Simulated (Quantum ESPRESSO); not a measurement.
Field gradients of NaLaS2 from a PBE PAW density (pw.x of a modified build of Quantum ESPRESSO, JTH datasets) with the all-electron reconstruction of Petrilli and co-workers. The input of pw.x:

```
&CONTROL
  calculation = 'scf'
  prefix = 'x'
  pseudo_dir = './pseudo'
  outdir = './out'
  tprnfor = .true.
/
&SYSTEM
  ibrav = 0
  nat = 4
  ntyp = 3
  ecutwfc = 60
  ecutrho = 240
  occupations = 'fixed'
  nbnd = 20
/
&ELECTRONS
  conv_thr = 1e-11
/
ATOMIC_SPECIES
Na 22.990 Na.GGA_PBE-JTH.UPF
La 138.905 La.GGA_PBE-JTH.UPF
S 32.060 S.GGA_PBE-JTH.UPF
CELL_PARAMETERS angstrom
    4.201970000000     0.000000000000     0.000000000000
    0.000000000000     4.201970000000     0.000000000000
    0.000000000000     0.000000000000     5.655610000000
ATOMIC_POSITIONS crystal
Na     0.000000000000     0.000000000000     0.000000000000
La     0.500000000000     0.500000000000     0.500000000000
S      0.000000000000     0.000000000000     0.500000000000
S      0.500000000000     0.500000000000     0.000000000000
K_POINTS automatic
5 5 4 0 0 0
```
The cell comes from the Materials Project (a computed structure). It is NaLaS2 in P4/mmm; whether this form has been observed was not checked. Stability against distortions was not tested. The run has no spin polarisation.

Vzz is the sum of three terms, each taken along its main axis: the smooth valence density, the ions (nucleus and frozen core) with the augmentation charges of all other spheres, and the all-electron minus smooth density in the atom's own sphere. The split hangs on the datasets.  Cores are frozen. Against all-electron runs on small test molecules, this scheme's |Vzz| missed by −3 % on S. La had no test against all-electron runs. Spin–orbit coupling is left out, a limit on La.

```csv
site,smooth valence density,ions and other spheres,own sphere,Vzz (a.u.)
La (atom 2),0.023,-0.017,(withheld),(withheld)
S1 (atom 3),0.127,-0.140,(withheld),(withheld)
S2 (atom 4),-0.235,0.209,(withheld),(withheld)
```

Q: What belongs in the gaps?

A: 
- La (atom 2), own sphere: -1.389
- La (atom 2), Vzz (a.u.): -1.383
- S1 (atom 3), own sphere: -0.273
- S1 (atom 3), Vzz (a.u.): -0.286
- S2 (atom 4), own sphere: -0.145
- S2 (atom 4), Vzz (a.u.): -0.171
